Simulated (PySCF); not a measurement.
## CCl2F⁺ cation (charge +1, singlet; SMILES F[C+](Cl)Cl): values from several kinds of calculation

**Molecular properties.** Highest occupied level: -16.14 eV (B3LYP/def2-TZVPD, PySCF) [1]. Highest occupied level: -14.91 eV (PBE/def2-TZVPD, PySCF) [1]. Mean static polarisability: 37.6 bohr³ (B3LYP/def2-TZVPD, PySCF) [1]. Mean static polarisability: 38.3 bohr³ (PBE/def2-TZVPD, PySCF) [1]. Orbital gap: 5.77 eV (B3LYP/def2-TZVPD, PySCF) [1]. Orbital gap: 3.87 eV (PBE/def2-TZVPD, PySCF) [1].

[1] gas phase, geometry B3LYP-D3(BJ)/def2-SVP.

Levels differ between rows, so values are not all on one footing.
